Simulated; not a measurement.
A starting guess for Hf$_{2}$SiN:

```
CELL_PARAMETERS angstrom
      3.16984     0.00000     0.00000
     -1.58492     2.74516     0.00000
      0.00000     0.00000    14.20888
ATOMIC_POSITIONS crystal
  Si 0.33333 0.66667 0.75000
  Si 0.66667 0.33333 0.25000
  Hf 0.33333 0.66667 0.08600
  Hf 0.66667 0.33333 0.58600
  Hf 0.66667 0.33333 0.91400
  Hf 0.33333 0.66667 0.41400
  N  0.00000 0.00000 0.00000
  N  0.00000 0.00000 0.50000
```

What pressure and largest force component does PBEsol in a plane-wave PAW code find here?

-5.6 GPa and 2.29 eV/Å.

Cell and atoms are relaxed under the start's symmetry. What changes?

The volume shrinks by 6.1 % and the energy changes by -127 meV/atom; space group P6_3/mmc. Structure at the end of this first relaxation, on a coarse k-mesh:
```
CELL_PARAMETERS angstrom
      3.18420     0.00000     0.00000
     -1.59210     2.75760     0.00000
      0.00000     0.00000    13.22547
ATOMIC_POSITIONS crystal
  Si 0.33333 0.66667 0.75000
  Si 0.66667 0.33333 0.25000
  Hf 0.33333 0.66667 0.09573
  Hf 0.66667 0.33333 0.59573
  Hf 0.66667 0.33333 0.90427
  Hf 0.33333 0.66667 0.40427
  N  0.00000 0.00000 0.00000
  N  0.00000 0.00000 0.50000
```

The start of the workflow was typed in or built on a structure type; neither database checked (COD, Materials Project) lists it. Whether it is the stable phase at ambient conditions was not checked. The PBEsol relaxation kept the symmetry of its start; its stability against distortions is not shown here. The run is not spin-polarised. Spin–orbit coupling is left out wherever it is not named.

Potentials: the earlier of the program's two PAW sets. The files were generated under PBE; for other functionals the program regenerates the frozen cores, and for LDA and PBEsol the local potential too.
